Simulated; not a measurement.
Starting cell, TaC (rock salt):

```
TaC
1.0
    0.00000     4.46231     4.46231
    2.23115     0.00000     2.23115
    2.23115     2.23115     0.00000
C Ta
2 2
Direct
  0.00000   0.00000   0.00000
  0.50000   0.00000   0.00000
  0.25000   0.50000   0.50000
  0.75000   0.50000   0.50000
```

Scan: atom 1 (C, nearest neighbour Ta at 2.231 Å; its periodic images, 3.2 Å or more away, move with it) is displaced along Cartesian [111], direction (0.577, 0.577, 0.577) in Cartesian axes, by s. The other atoms stay.

Level of theory: r2SCAN (plane waves to 500 eV, PAW, scalar-relativistic). k mesh 7×14×14 (Γ-centred), Fermi-Dirac smearing 0.05 eV. The energy includes the smearing's −TS. With partly filled bands, energies and forces of such displacements shift with the k mesh and the smearing. F∥ is the force on the atom along that direction. Spin-orbit coupling is left out, though Ta is heavy. TaC is run without spin polarisation. TaC was relaxed with its symmetry unable to fall. ΔE is measured from the undisplaced structure.

**Question.** Estimate the ΔE (meV/cell) and F∥ (eV/Å) for s (Å) = -0.176, -0.132, -0.088, -0.044, 0.176, 0.220.

**Answer.** 
| s (Å) | ΔE (meV/cell) | F∥ (eV/Å) |
|---|---|---|
| -0.176 | 223 | 2.503 |
| -0.132 | 126 | 1.898 |
| -0.088 | 57 | 1.278 |
| -0.044 | 14 | 0.644 |
| 0.176 | 223 | -2.503 |
| 0.220 | 347 | -3.096 |

(A displaced cell: forces are minus the slopes of the energy, force constants its curvatures, and phonons follow from these.)
